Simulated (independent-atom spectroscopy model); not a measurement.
## X-ray reflectivity of CuO / InSb / InP

Model calculation of the specular X-ray reflectivity by Parratt recursion with Névot-Croce roughness and Henke factors; no beam divergence or background; θ is the grazing angle of incidence, not 2θ. Photon energy 6930.3 eV; layers from the top.

```
layer  density (g/cm³)  thickness (nm)  roughness of its top (nm)
  CuO             5.97             2.2                       0.53
 InSb             5.01            3.12                       0.62
  InP             4.81       substrate                       0.73
```

(θ (°), log₁₀ R): (0.100, -0.02), (0.150, -0.03), (0.200, -0.04), (0.250, -0.06), (0.300, -0.11), (0.350, -0.35), (0.400, -0.84), (0.450, -1.15), (0.500, -1.38), (0.550, -1.58), (0.600, -1.74), (0.650, -1.89), (0.700, -2.03), (0.750, -2.16), (0.800, -2.28), (0.850, -2.41), (0.900, -2.52), (0.950, -2.64), (1.000, -2.75), (1.050, -2.87), (1.100, -2.98), (1.150, -3.09), (1.200, -3.20), (1.250, -3.31), (1.300, -3.41), (1.350, -3.52), (1.400, -3.62), (1.450, -3.73), (1.500, -3.83), (1.550, -3.94), (1.600, -4.04), (1.650, -4.14), (1.700, -4.25), (1.750, -4.35), (1.800, -4.46), (1.850, -4.56), (1.900, -4.67), (1.950, -4.77), (2.000, -4.87), (2.050, -4.97), (2.100, -5.06), (2.150, -5.15), (2.200, -5.23), (2.250, -5.31), (2.300, -5.38), (2.350, -5.45), (2.400, -5.51), (2.450, -5.58), (2.500, -5.64), (2.550, -5.70)

The reflectivity stays below one half from 0.35° on. Away from its ends the grid shows no minima deeper than 0.02 in log₁₀ R, and log₁₀ R is -5.7 at 2.55°.
